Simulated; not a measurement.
Te$_{2}$Pt:
```cif
data_PtTe2
_chemical_formula_sum 'Te2 Pt1'
_space_group_name_H-M_alt 'P-3m1'
_space_group_IT_number 164
_space_group_name_Hall '-P 3 2"'
_cell_length_a 4.05326
_cell_length_b 4.05326
_cell_length_c 5.08988
_cell_angle_alpha 90.000
_cell_angle_beta 90.000
_cell_angle_gamma 120.000
loop_
_atom_site_label
_atom_site_type_symbol
_atom_site_symmetry_multiplicity
_atom_site_Wyckoff_symbol
_atom_site_fract_x
_atom_site_fract_y
_atom_site_fract_z
_atom_site_occupancy
Te1 Te 2 d 0.33333 0.66667 0.26713 1
Pt1 Pt 1 a 0.00000 0.00000 0.00000 1
```

Relaxed at zero pressure with DFT-PBE+D3(BJ) with PAW potentials.

Task: The volume is lowered by 6 % and shape and atoms relax at that volume. What pressure results, and how do the axes share the change?

Result: 5.3 GPa; a -1.1 %, b -1.1 %, c -3.8 %; the energy rises by 22 meV/atom.

Task: Give the new structure.

Result: 
Space group P-3m1 (No. 164); a = b = 4.007 Å, c = 4.896 Å, α = β = 90.00°, γ = 120.00°

```json
[
 {"atom": "Te", "site": "2d", "symmetry": "3m.", "x": "0.3333", "y": "0.6667", "z": "0.2752"},
 {"atom": "Pt", "site": "1a", "symmetry": "-3m.", "x": "0.0000", "y": "0.0000", "z": "0.0000"}
]
```

The phase is kept; no other phase was compared at this pressure.

The PBE+D3(BJ) relaxation kept the symmetry of its start. No spin polarisation was allowed. Scalar-relativistic: spin–orbit coupling is off unless named, which matters more the heavier the elements.

Potentials: the later of the program's two PAW sets.
